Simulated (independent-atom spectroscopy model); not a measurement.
Simulated ion backscattering from a thin film (Rutherford cross sections with L'Ecuyer screening, mean atomic weights, no energy loss or resonances); ideal resolution, and atoms about as light as the ion give no peak. Conditions: 1 MeV ⁴He ions, scattering angle 170°.

Task: Which composition gives this spectrum?

```
energy (keV)  relative intensity
         861                18.5
         909               100.0
         927                29.6
```

In this model the signal per atom, relative to the largest, is 0.313 for the peak at 861, 0.677 for the peak at 909, 1.00 for the peak at 927.

A. Er₁₀BiPd₃
B. Er₅BiPd₂
C. Er₃Bi₂Pd₂
D. Er₁₀BiPd₄

Result: B. Assignments: 861 Pd, 909 Er, 927 Bi. Intensity over signal per atom gives Pd 18.5/0.313 ≈ 59, Er 100.0/0.677 ≈ 150, Bi 29.6/1.00 ≈ 30, in the ratio 2 : 5 : 1.
